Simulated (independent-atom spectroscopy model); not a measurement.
# Electron backscattering and penetration of Dy₅In₃

Material: Dy₅In₃, density 8.665 g/cm³ (from a cell in the Crystallography Open Database). Monte Carlo simulation with 6000 electron tracks, free-atom Dirac elastic cross sections and the Joy-Luo stopping power; no straggling, secondaries or channelling.

Input settings:

```yaml
task: "sem"
elements: ["Dy", "In"]
counts: [5, 3]
density: 8.665   # g/cm^3
beam_energy: [3, 10, 30]   # keV
tilt: 0   # deg
```

Beam tilt 0° from the normal.

| beam (keV) | backscatter coefficient | mean exit energy / beam energy | depth holding 99 % of tracks (nm) | median deposition depth (nm) | radius holding 90 % of exits (nm) |
| --- | --- | --- | --- | --- | --- |
| 3 | 0.41 | 0.74 | 71 | 20 | 32 |
| 10 | 0.44 | 0.75 | 380 | 110 | 190 |
| 30 | 0.45 | 0.76 | 2100 | 620 | 1100 |

Run: 1.0 s of CPU time on 1 thread of Intel(R) Xeon(R) Processor @ 2.60GHz (shared host), peak memory 0.87 GiB.
